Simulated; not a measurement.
Input file for the program:

Input:
```yaml
crystal:
  lattice:
    - [2.1183947623, -8.7941954936, 0.0]
    - [2.1183947623, 8.7941954936, 0.0]
    - [0.0, 0.0, 4.241147319]
  atoms:
    - { symbol: La, position: [0.1410333736, 0.8589666264, 0.0] }
    - { symbol: La, position: [0.8589666264, 0.1410333736, 0.0] }
    - { symbol: Ga, position: [0.5, 0.5, 0.0] }
    - { symbol: Ga, position: [0.0, 0.0, 0.5] }
    - { symbol: Ga, position: [0.2906432372, 0.7093567628, 0.5] }
    - { symbol: Ga, position: [0.7093567628, 0.2906432372, 0.5] }
    - { symbol: Ni, position: [0.4287342253, 0.5712657747, 0.5] }
    - { symbol: Ni, position: [0.5712657747, 0.4287342253, 0.5] }
kpoints:
  mp_grid: { grid: [10, 10, 10] }
hamiltonian:
  xc: r2scan
  pseudopotentials: { paw: { folder: ./paw }, kind: paw }
scf:
  occupations: { method: gaussian, width: 0.1 }
relax:
  f_tol: 0.01
  max_steps: 60
  cell: { stress_tol: 0.015 }
output: { eigenvalues: true }
```

Output (shortened):

```
basis.fft_grid_basis auto: the FFT boxes are laid along the combinations [[1, 1, 0], [0, 1, 0], [0, 0, 1]] of the cell's own vectors, 4.237, 9.046 and 4.241 Å …
Pseudopotential: La, paw, valence charge 11
Pseudopotential: Ga, paw, valence charge 13
Pseudopotential: Ni, paw, valence charge 18
Functional definition: r2SCAN
Crystal: 8 atoms, lattice volume = 158.022 Å³
Basis set: ecut = 500 eV, 4005 PW (Γ), FFT grids on a1+a2, a2, a3, exchange–correlation on 128×288×128 points (64 copies of the dense FFT grid, shifted against one another)
Bands: 66, of which v1, the nominal top of the filled ones, is band 55 counted from 1 (54 counted from 0)
Symmetry: 8 space group operations
Space group: Cmmm (ITA 65), of the structure as read, at distance tolerance 5.4e-5 Å
k-points: 186 of 1000
SCF 1 converged in 15 iterations: F = -39386.798192 eV  dr2 = 2.28e-9
relax step   1: F+E_penalty+E_count = -39386.79819197 eV  Δ(F+E_penalty+E_count) = +0.000e0 eV  max|allowed force component| = 2.193e-2 eV/Å  Δτ_max = 0.0000 Å  P = -0.054 GPa  Ω = 158.022 Å³  (15 SCF iters, dr2 threshold 1.00e-7 eV, accepted)
Crystal: 8 atoms, lattice volume = 157.972 Å³
Basis set: ecut = 500 eV, 4013 PW (Γ), FFT grids on a1+a2, a2, a3, exchange–correlation on 128×288×128 points (64 copies of the dense FFT grid, shifted against one another)
SCF 2 converged in 10 iterations: F = -39386.798458 eV  dr2 = 1.25e-8
relax step   2: F+E_penalty+E_count = -39386.79845763 eV  Δ(F+E_penalty+E_count) = -2.657e-4 eV  max|allowed force component| = 2.239e-2 eV/Å  Δτ_max = 0.0075 Å  P = -0.026 GPa  Ω = 157.972 Å³  energy of the carried Pulay correction = +1.994e-5 eV  (10 SCF …
Crystal: 8 atoms, lattice volume = 157.970 Å³
SCF 3 converged in 8 iterations: F = -39386.798616 eV  dr2 = 1.97e-8
relax step   3: F+E_penalty+E_count = -39386.79861591 eV  Δ(F+E_penalty+E_count) = -1.583e-4 eV  max|allowed force component| = 6.245e-3 eV/Å  Δτ_max = 0.0026 Å  P = -0.002 GPa  Ω = 157.970 Å³  energy of the carried Pulay correction = +2.076e-5 eV  (8 SCF …
Crystal: 8 atoms, lattice volume = 157.970 Å³
SCF 4 converged in 9 iterations: F = -39386.798596 eV  dr2 = 2.04e-12
relax step   4: F+E_penalty+E_count = -39386.79859576 eV  Δ(F+E_penalty+E_count) = +2.015e-5 eV  max|allowed force component| = 6.259e-3 eV/Å  Δτ_max = 0.0000 Å  P = -0.002 GPa  Ω = 157.970 Å³  stress off target by 1.38e-2 GPa  SCF on the basis re-selected at …
SCF converged after 9 iterations
Free energy (F): -39386.798596 eV
Harris-Foulkes:  -39386.798596 eV  (|F-HF|=1.46e-11)
Internal energy: -39386.770953 eV  (E = F + TS)
E sigma→0 (E₀):  -39386.784774 eV
Entropy (-TS):   -0.027643 eV (-3.455 meV/atom)
Fermi energy:    12.020303 eV
--- Per-component energies (eV) ---
  E_band       = -929.692072
  E_kinetic    = 1499.628174
  E_local      = -15945.579118  (includes V_loc(G=0)·N_el)
  E_nonlocal   = -427.472830
  E_hartree    = 8920.825401
  E_xc         = -719.753212
  E_vxc        = -870.666168  (∫ρ·V_xc dr)
  E_paw        = -22232.985669  (= ΣΔE_a)
  E_vpaw       = -3077.991943  (= ΣTr[D̂ρ^β])
  E_aug_tail   = 0.001083  (compensation charges beyond the density's cutoff)
  E_vtau       = 50.737789  (kinetic-family band-sum trace: ∫τ·v_τ [+ j·A + Jᵃ·Aᵃ] dr)
  E_ewald      = -10478.358833
  E_core_change = -3.075950  (= ΣΔE_core)
  E_smearing   = -0.027643  (= −TS)
  E_closure    = 0.000000  (closes the sum)
  Σ components = -39386.798596   (vs F -39386.798596, Δ=0.00e0)
--- Forces (eV/Å), atoms counted from 1 ---
  atom   1  La     0.00000000     0.00175530     0.00000000
  atom   2  La     0.00000000    -0.00175530     0.00000000
  atom   3  Ga     0.00000000     0.00000000     0.00000000
  atom   4  Ga     0.00000000     0.00000000     0.00000000
  atom   5  Ga     0.00000000     0.00118379     0.00000000
  atom   6  Ga     0.00000000    -0.00118379     0.00000000
  atom   7  Ni     0.00000000    -0.00625899     0.00000000
  atom   8  Ni     0.00000000     0.00625899     0.00000000
  max |Σ_I F_I| component: 8.67e-19 eV/Å
--- Stress (GPa, compression-positive) ---
        0.004531       0.000000       0.000000
        0.000000      -0.013796       0.000000
        0.000000       0.000000       0.002147
  P = ⅓ Tr σ = -0.0024 GPa (-0.024 kbar)
--- Band table (eV; the first three rows and the last of 186) ---
  k-point 0: bands = ["-94.7214", "-94.7159", "-53.6482", "-53.6334", "-53.6277", "-53.6150", "-53.6093", "-53.5887", "-21.4976", "-21.4833", "-5.0905", "-4.8096", "-4.7246", "-4.7201", "-4.7140", "-4.6712", "-3.1062", "-3.0761", "-2.9887", "-2.9596", …
  k-point 1: bands = ["-94.7214", "-94.7159", "-53.6482", "-53.6335", "-53.6277", "-53.6150", "-53.6093", "-53.5887", "-21.4959", "-21.4817", "-5.0812", "-4.8074", "-4.7600", "-4.7536", "-4.7130", "-4.6689", "-3.0980", "-3.0697", "-2.9834", "-2.9581", …
  k-point 2: bands = ["-94.7214", "-94.7159", "-53.6482", "-53.6335", "-53.6277", "-53.6150", "-53.6093", "-53.5887", "-21.4913", "-21.4775", "-5.0566", "-4.8615", "-4.8294", "-4.8007", "-4.7105", "-4.6631", "-3.0740", "-3.0517", "-2.9686", "-2.9536", …
  k-point 185: bands = ["-94.7214", "-94.7159", "-53.6482", "-53.6337", "-53.6277", "-53.6150", "-53.6093", "-53.5887", "-21.4780", "-21.4678", "-5.0877", "-5.0425", "-4.9448", "-4.8325", "-4.6944", "-4.6580", "-2.9633", "-2.9612", "-2.9345", "-2.9295", …
--- Relaxed structure (3 steps of the walk, 3 accepted, 1 SCFs on fresh bases) ---
  F+E_penalty+E_count = -39386.79859576 eV   max|allowed force component| = 6.259e-3 eV/Å   (the final SCF, on the basis selected at the relaxed cell)
  cell:  # Å, volume = 157.9700 Å³
    - [2.1170655507053655, -8.781429221785919, 0.0]
    - [2.1170655507053655, 8.781429221785919, 0.0]
    - [0.0, 0.0, 4.2485932412382414]
  atoms:
    - { symbol: La, position: [0.14131020676907957, 0.8586897932309204, 0.0] }
    - { symbol: La, position: [0.8586897932309204, 0.14131020676907957, 0.0] }
    - { symbol: Ga, position: [0.5, 0.5, 0.0] }
    - { symbol: Ga, position: [0.0, 0.0, 0.5] }
    - { symbol: Ga, position: [0.2906608065850874, 0.7093391934149126, 0.5] }
    - { symbol: Ga, position: [0.7093391934149126, 0.2906608065850874, 0.5] }
    - { symbol: Ni, position: [0.4288451469357771, 0.571154853064223, 0.5] }
    - { symbol: Ni, position: [0.571154853064223, 0.4288451469357771, 0.5] }
```

Cost: around 18 core-minutes (rough) on shared cores.

The workflow started from a Materials Project entry (that database holds measured and hypothetical structures alike); the Crystallography Open Database copy checked does not list it. Its standing as an ambient phase is unchecked. Symmetry was held in the r²SCAN relaxation; whether a distortion lowers the energy is not shown. The run is not spin-polarised. Spin–orbit coupling is left out wherever it is not named.

Potentials: the earlier of the program's two PAW sets. The files were generated under PBE; for other functionals the program regenerates the frozen cores, and for LDA and PBEsol the local potential too.

The program is a plane-wave DFT code.
